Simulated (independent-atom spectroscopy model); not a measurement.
Angle-resolved photoemission from 12 nm In on MgO

Calculated: angle-resolved photoelectron peak ratio of a uniform film on a substrate, with effective attenuation lengths from TPP-2M inelastic mean free paths (nominal band gaps) corrected for elastic scattering by the single-scattering albedo, Dirac-Hartree-Slater cross sections, magic-angle geometry in the dipole approximation. Angles are from the surface normal. Film In (6.71 g/cm³) on MgO (3.58 g/cm³), photon energy 9251.7 eV, peaks In 2p3/2 (film) and Mg 1s (substrate).

Attenuation lengths: 8.94 nm for the film peak in the film, 12.5 nm for the substrate peak in the film and 12.8 nm in the substrate.

The ratio is R = R∞·[1 − exp(−d/(L_f cos θ))]/exp(−d/(L_s cos θ)), with L_f and L_s the first two lengths and R∞ = 5.171 the ratio of the bulk signals, which holds the third.

| emission angle (°) | film/substrate ratio |
| --- | --- |
| 0 | 10.0 |
| 10 | 10.2 |
| 20 | 11.0 |
| 30 | 12.4 |
| 40 | 15.0 |
| 45 | 17.2 |
| 50 | 20.3 |
| 55 | 25.1 |
